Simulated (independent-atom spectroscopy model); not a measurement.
# Angle-resolved photoemission from 0.34 nm Ta on Al₂O₃

Calculated: angle-resolved photoelectron peak ratio of a uniform film on a substrate, with effective attenuation lengths from TPP-2M inelastic mean free paths (nominal band gaps) corrected for elastic scattering by the single-scattering albedo, Dirac-Hartree-Slater cross sections, magic-angle geometry in the dipole approximation. Angles are from the surface normal. Film Ta (15.38 g/cm³) on Al₂O₃ (3.95 g/cm³), photon energy 1486.7 eV, peaks Ta 4d5/2 (film) and O 1s (substrate).

Attenuation lengths: 1.55 nm for the film peak in the film, 1.25 nm for the substrate peak in the film and 2.06 nm in the substrate.

The ratio is R = R∞·[1 − exp(−d/(L_f cos θ))]/exp(−d/(L_s cos θ)), with L_f and L_s the first two lengths and R∞ = 1.742 the ratio of the bulk signals, which holds the third.

| emission angle (°) | film/substrate ratio |
| --- | --- |
| 0 | 0.452 |
| 10 | 0.460 |
| 20 | 0.486 |
| 30 | 0.535 |
| 40 | 0.621 |
| 45 | 0.685 |
| 50 | 0.772 |
| 55 | 0.893 |
